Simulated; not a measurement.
Input:

Input:
```yaml
crystal:
  lattice:
    - [2.8493084997, 0.0, 0.0]
    - [-1.4246542498, 2.467573544, 0.0]
    - [0.0, 0.0, 4.6164716472]
  atoms:
    - { symbol: Ti, position: [0.0, 0.0, 0.0] }
    - { symbol: Al, position: [0.3333333333, 0.6666666667, 0.5] }
kpoints:
  mp_grid: { grid: [16, 16, 9] }
hamiltonian:
  xc: pbesol
  pseudopotentials: { paw: { folder: ./paw }, kind: paw }
scf:
  occupations: { method: fermi_dirac, width: 0.1 }
phonons:
  method: dfpt
  response_accuracy: low
  eigenvectors: true
  rigid_motions: translations
```

Output (shortened):

```
Pseudopotential: Ti, paw, valence charge 12
Pseudopotential: Al, paw, valence charge 3
Functional definition: PBEsol
Crystal: 2 atoms, lattice volume = 32.458 Å³
Basis set: ecut = 420 eV, 627 PW (Γ), exchange–correlation on 40×40×64 points (8 copies of the dense FFT grid, shifted against one another)
Bands: 12, of which v1, the nominal top of the filled ones, is band 8 counted from 1 (7 counted from 0)
Symmetry: 12 space group operations
k-points: 365 of 2304 (irreducible under 4 space group operations, time reversal used)
SCF iter   1: F=—  HF=-2999.337601 eV  |F-HF|=—  |Δ(HF+E_count)|=         —  Δρ=4.41e-2  dr2=8.92e-1  ethr=3.10e-3  ⟨swp⟩=4.9  Hψ=22257  notcnv=0
preconditioner: auto → none
SCF iter   2: F=—  HF=-2999.125847 eV  |F-HF|=—  |Δ(HF+E_count)|=   2.12e-1  Δρ=2.27e-2  dr2=3.98e-1  ethr=3.10e-3  ⟨swp⟩=2.2  Hψ=8887  notcnv=0
SCF iter   3: F=—  HF=-2999.001596 eV  |F-HF|=—  |Δ(HF+E_count)|=   1.24e-1  Δρ=7.07e-3  dr2=3.07e-2  ethr=2.66e-3  ⟨swp⟩=2.0  Hψ=7222  notcnv=0
SCF iter   4: F=—  HF=-2998.992359 eV  |F-HF|=—  |Δ(HF+E_count)|=   9.24e-3  Δρ=1.31e-3  dr2=5.63e-4  ethr=2.05e-4  ⟨swp⟩=2.4  Hψ=9799  notcnv=0
SCF iter   5: F=—  HF=-2998.992164 eV  |F-HF|=—  |Δ(HF+E_count)|=   1.96e-4  Δρ=2.76e-4  dr2=1.75e-5  ethr=3.75e-6  ⟨swp⟩=2.1  Hψ=5810  notcnv=0
SCF iter   6: F=—  HF=-2998.992160 eV  |F-HF|=—  |Δ(HF+E_count)|=   3.96e-6  Δρ=3.93e-5  dr2=3.28e-7  ethr=1.17e-7  ⟨swp⟩=2.1  Hψ=5532  notcnv=0
SCF iter   7: F=—  HF=-2998.992161 eV  |F-HF|=—  |Δ(HF+E_count)|=   1.10e-6  Δρ=2.56e-6  dr2=2.33e-9  ethr=2.19e-9  ⟨swp⟩=2.3  Hψ=5620  notcnv=0
SCF iter   8: F=-2998.992161 eV  HF=-2998.992161 eV  |F-HF|=9.09e-13  |Δ(HF+E_count)|=  6.91e-11  Δρ=2.82e-7  dr2=7.82e-12  ethr=1.00e-12  ⟨swp⟩=3.7  Hψ=19229  notcnv=0
SCF 1 converged in 8 iterations: F = -2998.992161 eV  dr2 = 7.82e-12
DFPT response loops at Γ: preconditioner auto → Kerker (q_TF=auto, 2.399 Å⁻¹) (partly filled bands, converged f_vac=0.000) …
SCF converged after 8 iterations
Free energy (F): -2998.992161 eV
Harris-Foulkes:  -2998.992161 eV  (|F-HF|=9.09e-13)
Internal energy: -2998.913746 eV  (E = F + TS)
E sigma→0 (E₀):  -2998.952954 eV
Entropy (-TS):   -0.078415 eV (-39.207 meV/atom)
Fermi energy:    10.649428 eV
--- Per-component energies (eV) ---
  E_band       = -165.421254
  E_kinetic    = 304.204939
  E_local      = -1201.468315  (includes V_loc(G=0)·N_el)
  E_nonlocal   = 72.485343
  E_hartree    = 505.590507
  E_xc         = -153.030790
  E_vxc        = -174.808035  (∫ρ·V_xc dr)
  E_paw        = -1474.132330  (= ΣΔE_a)
  E_vpaw       = -177.016099  (= ΣTr[D̂ρ^β])
  E_aug_tail   = -0.000087  (compensation charges beyond the density's cutoff)
  E_ewald      = -1052.721537
  E_core_change = 0.158524  (= ΣΔE_core)
  E_smearing   = -0.078415  (= −TS)
  E_closure    = 0.000000  (closes the sum)
  Σ components = -2998.992161   (vs F -2998.992161, Δ=0.00e0)
  [band-id]    e_kinetic+e_local+e_nonlocal+2·e_hartree+e_vxc+e_vpaw+e_augmentation_tail = -165.421238   (vs E_band -165.421254, Δ=1.57e-5)
--- Band table (eV; the first three rows and the last of 365) ---
  k-point 0: bands = ["-45.5551", "-21.9995", "-21.5521", "-21.5521", "1.6155", "8.3365", "8.8580", "11.9489", "11.9489", "13.4787", "13.4787", "14.7576"]
  k-point 1: bands = ["-45.5551", "-22.0001", "-21.5520", "-21.5520", "1.6956", "7.6738", "9.3515", "11.9505", "11.9505", "13.4688", "13.4688", "15.0217"]
  k-point 2: bands = ["-45.5551", "-22.0017", "-21.5520", "-21.5520", "1.9219", "6.7652", "9.8160", "11.9545", "11.9545", "13.4439", "13.4439", "15.7378"]
  k-point 364: bands = ["-45.4499", "-22.0571", "-21.8990", "-21.8181", "6.3079", "9.3517", "10.2149", "10.5306", "10.7170", "11.9039", "14.4489", "15.1305"]
--- Phonons (Γ-DFPT): 4 representative perturbations + reference, on 365 of 2304 k-points (Σ response iterations 10) ---
  ASR residual: 9.086e-4 → 0.000e0 eV/Å²; symmetrization residual: 2.777e-5 eV/Å²
  ASR residual per site (eV/Å²): 9.09e-4 4.02e-4
  Γ frequencies (cm⁻¹): 0.00 0.00 0.00 183.51 183.51 341.40
  non-analytic LO–TO correction: not included (Born effective charges unavailable; polar crystals: no LO–TO splitting at Γ)
```

Cost: around 30 core-seconds (rough) on shared cores.

Space group P-6m2. The workflow started from a Materials Project entry (that database holds measured and hypothetical structures alike); the Crystallography Open Database copy checked does not list it. With Ti and Al taken as one species the cell has the higher symmetry P6_3/mmc, so it may be an ordered model of a mixed-site phase. It is not the phase usual at ambient conditions (space group No. 123). The PBEsol relaxation kept the symmetry of its start; its stability against distortions is not shown here. The run is not spin-polarised. As this level gives no gap, phonon frequencies hold no LO–TO term and depend on the k-mesh and smearing (Fermi–Dirac, 0.1 eV here).

Potentials: the earlier of the program's two PAW sets. The files were generated under PBE; for other functionals the program regenerates the frozen cores, and for LDA and PBEsol the local potential too.

The program is a plane-wave DFT code.
